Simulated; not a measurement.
CsVBr3:
```yaml
crystal:
  lattice:
    - [7.65928, 0.00000, 0.00000]
    - [-3.82964, 6.63313, 0.00000]
    - [0.00000, 0.00000, 6.32173]
  atoms:
    - { symbol: Cs, position: [0.66667, 0.33333, 0.25000] }
    - { symbol: Cs, position: [0.33333, 0.66667, 0.75000] }
    - { symbol: V, position: [0.00000, 0.00000, 0.50000] }
    - { symbol: V, position: [0.00000, 0.00000, 0.00000] }
    - { symbol: Br, position: [0.15939, 0.84061, 0.25000] }
    - { symbol: Br, position: [0.84061, 0.15939, 0.75000] }
    - { symbol: Br, position: [0.31878, 0.15939, 0.75000] }
    - { symbol: Br, position: [0.68122, 0.84061, 0.25000] }
    - { symbol: Br, position: [0.15939, 0.31878, 0.25000] }
    - { symbol: Br, position: [0.84061, 0.68122, 0.75000] }
```
The run is spin-polarised; directions of the spins, atom by atom: 0 0 ↑ ↓ 0 0 0 0 0 0.

Relaxed with r²SCAN.

Q: Give the Bader charges and basin volumes of the independent atoms, r²SCAN in a plane-wave PAW code.

A: 

```
atom  Bader charge (e)  Bader volume (Å³)
----  ----------------  -----------------
Cs1              +0.87               39.1
V3               +1.31               11.9
Br5              -0.73               36.5
```

Space group P6_3/mmc. The first step of the workflow began from a Materials Project structure, measured or hypothetical; the Crystallography Open Database files this formula in space group No. 194, but the cells were not matched. Whether it is the stable phase at ambient conditions was not checked. Symmetry was held in the r²SCAN relaxation, as lowered by the spin order; its stability against distortions is not shown here. The final state is antiferromagnetic, chosen from 5 collinear starts compared on coarse meshes (ties went to the first, and starts can fall back to one state), not a proven ground state. Other orbital occupations within this spin state were not tried. No Hubbard U is applied. Scalar-relativistic: spin–orbit coupling is off unless named, which matters more the heavier the elements.

Potentials: the later of the program's two PAW sets.
